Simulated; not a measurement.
An unnamed-code run. Input:

Unnamed-code input:
```yaml
crystal:
  lattice:
    - [4.3216229099, 0.0, 0.0]
    - [-2.1608114549, 3.7426352255, 0.0]
    - [0.0, 0.0, 5.5212782861]
  atoms:
    - { symbol: Pt, position: [0.0, 0.0, 0.5] }
    - { symbol: Pt, position: [0.0, 0.0, 0.0] }
    - { symbol: Pb, position: [0.3333333333, 0.6666666667, 0.25] }
    - { symbol: Pb, position: [0.6666666667, 0.3333333333, 0.75] }
kpoints:
  mp_grid: { grid: [11, 11, 8] }
  band_path:
    path:
      - [[0.0, 0.0, 0.0], [0.5, 0.0, 0.0], [0.3333333333, 0.3333333333, 0.0], [0.0, 0.0, 0.0], [0.0, 0.0, 0.5], [0.5, 0.0, 0.5], [0.3333333333, 0.3333333333, 0.5], [0.0, 0.0, 0.5]]  # Γ-M-K-Γ-A-L-H-A
      - [[0.5, 0.0, 0.5], [0.5, 0.0, 0.0]]  # L-M
      - [[0.3333333333, 0.3333333333, 0.5], [0.3333333333, 0.3333333333, 0.0]]  # H-K
    npoints: 12
hamiltonian:
  xc: r2scan
  pseudopotentials: { kind: paw }
scf:
  n_extra_bands: 8
  convergence: { dr2_threshold: 0.0000000001 }
  occupations: { method: gaussian, width: 0.1 }
checkpoint: { write: metal.run }
output:
  forces: true
  stress: true
  eigenvalues: true
  cutoff_correction: 700 eV
  dos:
    e_range: [-15.0, 12.0]
    de: 0.05
    nscf_kmesh: { grid: [17, 17, 11] }
    projected: { site_lists: { cell: [Pb, Pt] } }
```

Output (shortened):

```
Pseudopotentials: kind: paw
Pseudopotential: Pt, paw, valence charge 18
Pseudopotential: Pb, paw, valence charge 14
Functional definition: r2SCAN
Crystal: 4 atoms, lattice volume = 89.303 Å³
Basis set: ecut = 500 eV, 2247 PW (Γ), exchange–correlation on 128×128×180 points (64 copies of the dense FFT grid, shifted against one another)
Bands: 40, of which v1, the nominal top of the filled ones, is band 32 counted from 1 (31 counted from 0)
Symmetry: 24 space group operations
Space group: P63/mmc (ITA 194), of the structure as read, at distance tolerance 4.5e-5 Å
k-points: 80 of 968
PAW frozen core: Pt, regenerated for the run's functional
PAW frozen core: Pb, regenerated for the run's functional
Initial wavefunctions: pseudopotential atomic-orbital guess
Eigensolver: davidson
Functional: x = r2scan, c = r2scan; τ floored in thin density (d = 2e-4 eV/Å³)
SCF iter   1: F=—  HF=-48916.524177 eV  |F-HF|=—  |Δ(HF+E_count)|=         —  Δρ=1.13e-2  dr2=1.27e-1  dr2_τ=3.85e-2  ethr=1.77e-3  ⟨swp⟩=7.4  Hψ=13707  notcnv=0  defer=38
all-band conjugate gradients solve this SCF's bands
preconditioner: auto → LDOS
SCF iter   2: F=—  HF=-48916.534581 eV  |F-HF|=—  |Δ(HF+E_count)|=   1.04e-2  Δρ=7.69e-3  dr2=5.00e-2  dr2_τ=1.30e-2  ethr=1.99e-4  ⟨swp⟩=2.0  Hψ=6220  notcnv=0  defer=183
SCF iter   3: F=—  HF=-48916.520482 eV  |F-HF|=—  |Δ(HF+E_count)|=   1.41e-2  Δρ=1.09e-3  dr2=1.55e-3  dr2_τ=1.00e-4  ethr=7.81e-5  ⟨swp⟩=2.0  Hψ=5561  notcnv=0  defer=183
SCF iter   4: F=—  HF=-48916.520346 eV  |F-HF|=—  |Δ(HF+E_count)|=   1.36e-4  Δρ=1.86e-4  dr2=2.35e-5  dr2_τ=4.55e-6  ethr=2.43e-6  ⟨swp⟩=2.0  Hψ=3896  notcnv=0  defer=183
SCF iter   5: F=—  HF=-48916.520351 eV  |F-HF|=—  |Δ(HF+E_count)|=   4.55e-6  Δρ=5.83e-5  dr2=2.67e-6  dr2_τ=6.62e-7  ethr=3.68e-8  ⟨swp⟩=2.0  Hψ=5198  notcnv=0  defer=183
SCF iter   6: F=—  HF=-48916.520351 eV  |F-HF|=—  |Δ(HF+E_count)|=   2.88e-7  Δρ=1.01e-5  dr2=6.75e-8  dr2_τ=5.01e-9  ethr=4.18e-9  ⟨swp⟩=2.0  Hψ=4878  notcnv=0  defer=183
SCF iter   7: F=—  HF=-48916.520351 eV  |F-HF|=—  |Δ(HF+E_count)|=   1.43e-7  Δρ=2.32e-6  dr2=3.12e-9  dr2_τ=4.28e-10  ethr=1.05e-10  ⟨swp⟩=2.0  Hψ=4933  notcnv=0  defer=183
SCF iter   8: F=-48916.520351 eV  HF=-48916.520351 eV  |F-HF|=9.46e-11  |Δ(HF+E_count)|=   2.71e-9  Δρ=3.57e-7  dr2=8.67e-11  dr2_τ=1.47e-11  ethr=1.00e-12  ⟨swp⟩=10.3  Hψ=19412  notcnv=0
SCF 1 converged in 8 iterations: F = -48916.520351 eV  dr2 = 8.67e-11
NSCF: frozen V_eff on 111 k-points
NSCF: frozen V_eff on 198 k-points
SCF converged after 8 iterations
Free energy (F): -48916.520351 eV
Harris-Foulkes:  -48916.520351 eV  (|F-HF|=9.46e-11)
Internal energy: -48916.511431 eV  (E = F + TS)
E sigma→0 (E₀):  -48916.515891 eV
Entropy (-TS):   -0.008920 eV (-2.230 meV/atom)
Estimated correction to a cutoff of 700 eV: -0.003763 eV
Fermi energy:    14.940862 eV
--- Per-component energies (eV) ---
  E_band       = -556.335288
  E_kinetic    = 1860.873670
  E_local      = -6207.104119  (includes V_loc(G=0)·N_el)
  E_nonlocal   = 1108.290545
  E_hartree    = 2440.540227
  E_xc         = -915.069719
  E_vxc        = -964.342510  (∫ρ·V_xc dr)
  E_paw        = -39837.977890  (= ΣΔE_a)
  E_vpaw       = -1299.937039  (= ΣTr[D̂ρ^β])
  E_aug_tail   = 0.000360  (compensation charges beyond the density's cutoff)
  E_vtau       = 64.802824  (kinetic-family band-sum trace: ∫τ·v_τ [+ j·A + Jᵃ·Aᵃ] dr)
  E_ewald      = -7367.532523
  E_core_change = 1.468016  (= ΣΔE_core)
  E_smearing   = -0.008920  (= −TS)
  E_closure    =  0.000000  (closes the sum)
  Σ components = -48916.520351   (vs F -48916.520351, Δ=0.00e0)
  [band-id]    e_kinetic+e_local+e_nonlocal+2·e_hartree+e_vxc+e_vpaw+e_augmentation_tail+e_vtau = -556.335814   (vs E_band -556.335288, Δ=-5.26e-4)
--- Forces (eV/Å), atoms counted from 1 ---
  atom   1  Pt     0.00000000     0.00000000     0.00000000
  atom   2  Pt     0.00000000     0.00000000     0.00000000
  atom   3  Pb     0.00000000     0.00000000     0.00000000
  atom   4  Pb     0.00000000     0.00000000     0.00000000
  max |Σ_I F_I| component: 9.25e-18 eV/Å
--- Stress (GPa, compression-positive) ---
       -0.001075       0.000000       0.000000
        0.000000      -0.001075       0.000000
        0.000000       0.000000       0.000971
  P = ⅓ Tr σ = -0.0004 GPa (-0.004 kbar)
  The stress holds the Pulay correction. Without it, at fixed plane waves, as pw.x and ABINIT print it: P = -0.0279 GPa
  The stress includes an estimate of the error left by incomplete SCF convergence (largest component 0.0003 GPa).
--- Band table (eV; the first three rows and the last of 80) ---
  k-point 0: bands = ["-85.3098", "-85.2959", "-39.1722", "-38.9391", "-38.9391", "-38.9112", "-38.9112", "-38.8848", "-2.6640", "-2.6640", "-2.5790", "-2.5586", "-2.5586", "-2.5296", "-2.5296", "-2.5256", "-2.4736", "-2.4736", "3.0770", "7.2524", "9.3974", "9.6888", "10.0701", "10.0701", "11.1719", "11.1719", "12.2113", "12.2113", "13.3175", "13.3175", "16.4588", "16.9528", "16.9528", "18.7417", "18.8129", "20.1412", "20.1412", "20.1961", "22.3091", "22.3091"]
  k-point 1: bands = ["-85.3092", "-85.2964", "-39.1614", "-38.9380", "-38.9380", "-38.9123", "-38.9123", "-38.8960", "-2.6595", "-2.6595", "-2.5765", "-2.5615", "-2.5615", "-2.5282", "-2.5282", "-2.5271", "-2.4771", "-2.4771", "3.1651", "6.7966", "9.8122", "9.8918", "10.1396", "10.1396", "11.2239", "11.2239", "12.1266", "12.1266", "13.1451", "13.1451", "16.0428", "17.1746", "17.1746", "18.3189", "19.1098", "20.0838", "20.0838", "20.3954", "22.3159", "22.3159"]
  k-point 2: bands = ["-85.3077", "-85.2979", "-39.1307", "-38.9350", "-38.9350", "-38.9275", "-38.9153", "-38.9153", "-2.6467", "-2.6467", "-2.5704", "-2.5704", "-2.5695", "-2.5317", "-2.5240", "-2.5240", "-2.4862", "-2.4862", "3.4268", "5.9709", "10.1681", "10.3431", "10.3431", "10.7663", "11.3762", "11.3762", "11.8801", "11.8801", "12.7517", "12.7517", "15.2792", "17.3172", "17.7170", "17.7170", "19.8701", "19.8963", "19.8963", "20.6814", "22.3135", "22.3446"]
  k-point 79: bands = ["-85.3028", "-85.3028", "-39.0295", "-39.0295", "-38.9263", "-38.9263", "-38.9258", "-38.9258", "-2.6122", "-2.6122", "-2.5853", "-2.5853", "-2.5258", "-2.5258", "-2.5137", "-2.5137", "-2.4827", "-2.4827", "5.8370", "5.8370", "10.1114", "10.1114", "10.5537", "10.5537", "11.4052", "11.4052", "11.9042", "11.9042", "12.0142", "12.0142", "13.2783", "13.2783", "14.1984", "14.1984", "21.4583", "21.4583", "22.1330", "22.1330", "23.4490", "23.4490"]
  band table: 40 of 40 bands, residual norms ≤ 1.0e-3 eV
```

Cost: about 2.4 core-minutes (a rough figure) on shared cores.

Space group P6_3/mmc (NiAs type). The workflow started from a Materials Project entry (that database holds measured and hypothetical structures alike); the Crystallography Open Database files this formula in space group No. 194, but the cells were not matched. Its standing as an ambient phase is unchecked. The cell was relaxed with r²SCAN under the symmetry of its start; its stability against distortions is not shown here. No spin polarisation was allowed. Axis ratios of metals converge slowly with the k-mesh, so a and c are less sure than the volume. Spin–orbit coupling is left out wherever it is not named.

Potentials: the later of the program's two PAW sets.

The unnamed code is a plane-wave DFT program.
